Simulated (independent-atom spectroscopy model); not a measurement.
**SrTiO₃: electron backscattering and penetration**

Material: SrTiO₃, density 5.12 g/cm³ (nominal value). Simulated by single-scattering Monte Carlo in a thick homogeneous target (6000 tracks per energy, so values carry statistical noise): Dirac partial-wave elastic cross sections of free atoms and continuous slowing down by the Joy-Luo formula, without straggling or secondary electrons. Tracks are followed down to 3 % of the beam energy or 100 eV, whichever is larger.

Beam tilt 45° from the normal.

```
beam (keV)  backscatter coefficient  mean exit energy / beam energy  depth holding 99 % of tracks (nm)  median deposition depth (nm)  radius holding 90 % of exits (nm)
         7                     0.37                            0.70                                290                            82                                190
        20                     0.38                            0.71                               1700                           480                               1100
        25                     0.37                            0.71                               2400                           710                               1600
```

Run: 1.8 s of CPU time on 1 thread of Intel(R) Xeon(R) Processor @ 2.60GHz (shared host), peak memory 0.87 GiB.
